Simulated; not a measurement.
**What holds solid HgC4F6 together**

These are results of DFT PBE+D3(BJ), scalar-relativistic, plane waves, PAW, not measurements.

Settings: cutoff 420 eV, Γ-centred mesh 6×4×4 on the computed 11-atom cell, Gaussian smearing of 0.02 eV; no spin polarisation.

```cif
data_structure
_symmetry_space_group_name_H-M 'P-1'
_symmetry_Int_Tables_number 2
_cell_length_a 5.0760
_cell_length_b 5.9305
_cell_length_c 6.7668
_cell_angle_alpha 103.805
_cell_angle_beta 109.094
_cell_angle_gamma 107.821
_cell_volume 169.77
loop_
_atom_site_label
_atom_site_type_symbol
_atom_site_symmetry_multiplicity
_atom_site_Wyckoff_symbol
_atom_site_fract_x
_atom_site_fract_y
_atom_site_fract_z
_atom_site_occupancy
Hg1 Hg 1 a 0.00000 0.00000 0.00000 1
C1 C 2 i 0.20953 0.13373 0.81011 1
C2 C 2 i 0.19195 0.32294 0.73934 1
F1 F 2 i 0.38394 0.02006 0.74867 1
F2 F 2 i 0.32972 0.40939 0.61927 1
F3 F 2 i 0.02913 0.45014 0.78249 1
```

The relaxed cell holds 1 HgC4F6 at 169.8 Å³ each. Per molecule the crystal lies 0.6704 eV below the molecule frozen in its crystal shape, and that shape lies 0.0064 eV above the relaxed free molecule.

Problem. Put the lattice energy together, estimate the enthalpy of sublimation and the cohesive energy density, and say what binds the crystal.

Solution. E_latt = −0.6704 + 0.0064 = -0.6640 eV = -64.1 kJ/mol: the molecule pays 0.9 % of its binding as strain. For rigid molecules with classical lattice modes the gas has 3 RT of translation and rotation plus RT of pV, the crystal 6 RT in its lattice modes, so ΔH_sub ≈ −E_latt − 2RT = 64.1 − 5.0 = 59.1 kJ/mol at 298 K (a solid that melts lower is measured colder, with a smaller RT term). The cohesive energy density is −E_latt per molar volume, 64.1 kJ/mol / 102.2 cm³/mol = 627 MPa, and its root, 25 MPa^½, is the solid's counterpart of a solubility parameter (the liquid's is smaller). The D3 term adds -0.570 eV between molecules, 85 % of the binding at this geometry. The share depends on the functional that the correction is paired with. The Kohn–Sham gap is 3.94 eV in the free molecule, 3.93 eV in the molecule frozen in its crystal shape and 3.58 eV on the crystal's mesh. From the frozen molecule to the crystal it shows a narrowing, by band width and the neighbours' field; the polarisation that lowers true ionisation gaps in solids isn't in these levels.

Quantum lattice modes, thermal expansion and changes of the internal vibrations are left out, each worth up to a few kJ/mol.

Spin-orbit coupling is left out.

Cost: 3 runs of about 9.1 core-minutes in all, on Intel Xeon Platinum 8259CL (Skylake/Cascade Lake) (shared hosts).